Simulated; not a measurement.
Consider the following.

Ba$_{2}$N (space group R-3m)

```xyz
3
Lattice="2.0105 1.1608 7.5949 -2.0105 1.1608 7.5949 0.0000 -2.3216 7.5949" Properties=species:S:1:pos:R:3 pbc="T T T"
Ba     0.0000     0.0000    16.6810
Ba     0.0000     0.0000     6.1037
N      0.0000     0.0000     0.0000
```

This relaxed cell (volume V₀) is scaled evenly in all directions, its shape held. The atoms relax within the cell's symmetry.

The numbers are results of PBE (plane waves to 420 eV, PAW, scalar-relativistic), not measurements. k mesh 14×14×14 (Γ-centred), Fermi-Dirac smearing 0.05 eV. Energies are smeared free energies. Compression counts positive. With the shape held, the modulus is that of even scaling; a crystal free to change shape is softer. Ba2N was relaxed with its symmetry unable to fall. ΔE is measured from the relaxed starting cell.

The scan covers V/V₀ from 0.900 to 1.100 in 9 points.

Problem. What is the fitted pressure derivative B₀′?

Solution. 3.1.

Problem. What bulk modulus at fixed cell shape B₀ follows from a third-order Birch-Murnaghan fit?

Solution. 19.9 GPa.

(Under strain, the slope of the energy per volume gives the stress and its curvature an elastic modulus.)
